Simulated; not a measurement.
V₂O₃ (corundum), relaxed with PBEsol (plane waves, PAW): a = b = 4.7751 Å, c = 14.2362 Å, α = β = 90.00°, γ = 120.00°.

* **ΔH_f (eV/atom)**: -2.32
* **B₀ by P(V) fit (GPa)**: 249
* **spin order, net moment (μB/atom)**: ferromagnetic; net 0.44

### Question
The same phase is relaxed and computed with PBE in the same code. What are the cell and these values now?

### Answer
a = b = 4.8525 Å, c = 14.3160 Å, α = β = 90.00°, γ = 120.00°.

* **ΔH_f (eV/atom)**: -2.25
* **B₀ by P(V) fit (GPa)**: 225
* **spin order, net moment (μB/atom)**: ferromagnetic; net 0.45

Spin orders computed, not proven ground states: V2O3, corundum with PBEsol ferromagnetic; V2O3, corundum with PBE ferromagnetic. Real corundum V₂O₃ is a paramagnetic metal. Both net moments are well below those of high-spin V³⁺ (two unpaired electrons per V), and the cells and bulk moduli hold for these low-moment states only. All cells were relaxed under the symmetry of their starts (and spin orders); stability against distortions was not tested throughout. No Hubbard U is applied.

Potentials: the earlier of the program's two PAW sets. The files were generated under PBE; for other functionals the program regenerates the frozen cores, and for LDA and PBEsol the local potential too.

The program is a plane-wave DFT code.

Formation energies count from the lowest solids of the elements computed at the same level, not from gases.
